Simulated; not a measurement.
Formation energies at 0 K from r²SCAN (plane waves, PAW), against the elements in the same set-up, with no fitted corrections:

```tsv
phase	ΔH_f (eV/atom)
MoPt, Pmma (Mo on 2e, Pt on 2f)	-0.353
MoPt2, Immm (Mo on 2a, Pt on 4i)	-0.391
```

**Question.** Is Mo3Pt, A15 (Cr3Si type) stable against these phases and the elements? Estimate its formation energy too.

**Answer.** Its ΔH_f is -0.102 eV/atom. The lowest competing mixture is 0.50 MoPt + 0.50 Mo (fractions of atoms) at -0.177 eV/atom, so it lies 75 meV/atom above it and would decompose. The full set behind this holds at least three quarters of the ordered compounds of these elements in the selection from the Crystallography Open Database that was checked; others could change the result.

Standing as an ambient phase not checked: Mo3Pt, A15 (Cr3Si type); MoPt, Pmma (Mo on 2e, Pt on 2f); MoPt2, Immm (Mo on 2a, Pt on 4i). Perhaps ordered models of mixed-site phases: MoPt, Pmma (Mo on 2e, Pt on 2f). All cells were relaxed under the symmetry of their starts (and spin orders); stability against distortions was not tested throughout. Rows with no word on spin ran without spin polarisation. Spin–orbit coupling is left out wherever it is not named.

Potentials: the later of the program's two PAW sets.

Formation energies count from the lowest solids of the elements computed at the same level, not from gases.
